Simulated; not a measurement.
CaF2:
```cif
data_Ca2F4
_chemical_formula_sum 'Ca2 F4'
_space_group_name_H-M_alt 'Pmc21'
_space_group_IT_number 26
_space_group_name_Hall 'P 2c -2'
_cell_length_a 3.39058
_cell_length_b 4.04544
_cell_length_c 5.77457
_cell_angle_alpha 90.000
_cell_angle_beta 90.000
_cell_angle_gamma 90.000
loop_
_atom_site_label
_atom_site_type_symbol
_atom_site_symmetry_multiplicity
_atom_site_Wyckoff_symbol
_atom_site_fract_x
_atom_site_fract_y
_atom_site_fract_z
_atom_site_occupancy
Ca1 Ca 2 a 0.00000 0.14413 0.70222 1
F1 F 2 b 0.50000 0.09126 0.97976 1
F2 F 2 a 0.00000 0.36704 0.35102 1
```

Relaxed at zero pressure with plane-wave PAW LDA.

The volume is lowered by 6 % and shape and atoms relax at that volume. What pressure results, and how do the axes share the change?

5.7 GPa; a -3.1 %, b -1.5 %, c -1.5 %; the energy rises by 13 meV/atom.

The gap sampled on the k-mesh is 6.27 eV before. And after?

6.33 eV.

Give the new structure.


Space group Pmc2₁ (No. 26); a = 3.287 Å, b = 3.984 Å, c = 5.686 Å, α = β = γ = 90.00°

```csv
atom,site,symmetry,x,y,z
Ca,2a,m..,0.0000,0.1471,0.7013
F,2b,m..,0.5000,0.1034,0.9823
F,2a,m..,0.0000,0.3640,0.3494
```

The phase is kept; no other phase was compared at this pressure.

Space group Pmc2_1. The first step of the workflow began from a Materials Project structure, measured or hypothetical; the Crystallography Open Database copy checked does not list it. It is not the phase usual at ambient conditions (space group No. 225). The cell was relaxed with LDA under the symmetry of its start; whether a distortion lowers the energy is not shown.

Potentials: the earlier of the program's two PAW sets. The files were generated under PBE; for other functionals the program regenerates the frozen cores, and for LDA and PBEsol the local potential too.
